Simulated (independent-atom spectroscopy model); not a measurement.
## Photoelectron survey of HgBr

Material: HgBr, density 7.716 g/cm³ (from a cell in the Crystallography Open Database). Peak areas are calculated for a homogeneous solid (computed cross sections, dipole angular factors, TPP-2M paths, tabulated binding energies of the elements, no chemical shifts). The TPP-2M gap parameter is set to 0, which shortens the paths if the solid is an insulator. Listed are full shells bound by more than 14 eV, with kinetic energy above 150 eV and area above 1 % of the strongest (a doublet is listed only if both partners pass the cuts on binding and kinetic energy, and then whole if its stronger partner passes 1 %); Auger lines and the 2s levels of N, O and F are left out, and shallow levels are bands in real solids.

Input settings:

```yaml
task: "xps"
elements: ["Hg", "Br"]
counts: [1, 1]
density: 7.716   # g/cm^3
photon_energy: 1486.7   # eV
source_analyser_angle: 54.7   # deg
valence_electrons: 19
tpp_gap_parameter: 0.0   # eV
```

Conditions: photon energy 1486.7 eV, 54.7° between source and analyser.

| binding energy (eV) | assignment | relative intensity |
| --- | --- | --- |
| 27.0 | Br 4s | 1.8 |
| 64.5 | Hg 5p3/2 | 11.4 |
| 69.0 | Br 3d5/2 | 16.2 |
| 70.0 | Br 3d3/2 | 11.1 |
| 83.1 | Hg 5p1/2 | 4.7 |
| 99.9 | Hg 4f7/2 | 100.0 |
| 104.0 | Hg 4f5/2 | 78.5 |
| 127.0 | Hg 5s | 4.7 |
| 182.0 | Br 3p3/2 | 30.1 |
| 189.0 | Br 3p1/2 | 15.6 |
| 257.0 | Br 3s | 13.5 |
| 358.8 | Hg 4d5/2 | 99.6 |
| 378.2 | Hg 4d3/2 | 67.2 |
| 576.6 | Hg 4p3/2 | 42.6 |
| 680.2 | Hg 4p1/2 | 13.7 |
| 802.2 | Hg 4s | 11.2 |
